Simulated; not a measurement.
Cs:
```xyz
1
Lattice="-3.0058 3.0058 3.0058 3.0058 -3.0058 3.0058 3.0058 3.0058 -3.0058" Properties=species:S:1:pos:R:3 pbc="T T T"
Cs     0.0000     0.0000     0.0000
```

Relaxed with PBEsol.

List the phonon frequencies at the special points (DFPT on a 3×3×3 q-mesh, Fourier-interpolated; plane-wave PAW PBEsol).

In cm⁻¹.

| q | frequencies |
|---|---|
| Γ | 0 0 0 |
| H | 34 34 34 |
| N | 8 22 37 |
| P | 28 28 28 |

Space group Im-3m (bcc (W type)). The PBEsol relaxation kept the symmetry of its start. As this level gives no gap, phonon frequencies hold no LO–TO term and depend on the k-mesh and smearing (Fermi–Dirac, 0.1 eV here). Spin–orbit coupling is left out wherever it is not named.

Potentials: the earlier of the program's two PAW sets. The files were generated under PBE; for other functionals the program regenerates the frozen cores, and for LDA and PBEsol the local potential too.
